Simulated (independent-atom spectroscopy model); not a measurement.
# X-ray reflectivity of BaTiO₃ / GaN / Ag / GaP / Al₂O₃

Simulated: specular X-ray reflectivity by Parratt recursion with Névot-Croce roughness and Henke factors; no beam divergence or background; θ is the grazing angle of incidence, not 2θ. Photon energy 8047.8 eV; layers from the top.

```
 layer  density (g/cm³)  thickness (nm)  roughness of its top (nm)
BaTiO₃             5.69            4.73                       0.76
   GaN             6.15            2.99                       0.73
    Ag            10.46            5.84                       0.17
   GaP             4.11            10.1                        0.7
 Al₂O₃             3.95       substrate                       0.64
```

| θ (°) | log₁₀ R |
| --- | --- |
| 0.09 | -0.02 |
| 0.13 | -0.04 |
| 0.17 | -0.05 |
| 0.21 | -0.07 |
| 0.25 | -0.09 |
| 0.29 | -0.13 |
| 0.33 | -0.19 |
| 0.37 | -0.31 |
| 0.41 | -0.55 |
| 0.45 | -0.98 |
| 0.49 | -1.29 |
| 0.53 | -1.24 |
| 0.57 | -1.21 |
| 0.61 | -1.29 |
| 0.65 | -1.49 |
| 0.69 | -1.82 |
| 0.73 | -2.34 |
| 0.77 | -3.20 |
| 0.81 | -3.64 |
| 0.85 | -3.21 |
| 0.89 | -3.17 |
| 0.93 | -3.39 |
| 0.97 | -3.96 |
| 1.01 | -4.21 |
| 1.05 | -3.48 |
| 1.09 | -3.11 |
| 1.13 | -2.96 |
| 1.17 | -2.93 |
| 1.21 | -3.00 |
| 1.25 | -3.15 |
| 1.29 | -3.36 |
| 1.33 | -3.64 |
| 1.37 | -3.98 |
| 1.41 | -4.32 |
| 1.45 | -4.55 |
| 1.49 | -4.66 |
| 1.53 | -4.77 |
| 1.57 | -4.80 |
| 1.61 | -4.64 |
| 1.65 | -4.43 |

The reflectivity stays below one half from 0.37° on. Away from its ends the grid shows 4 minima deeper than 0.02 in log₁₀ R, and log₁₀ R is -4.4 at 1.65°.
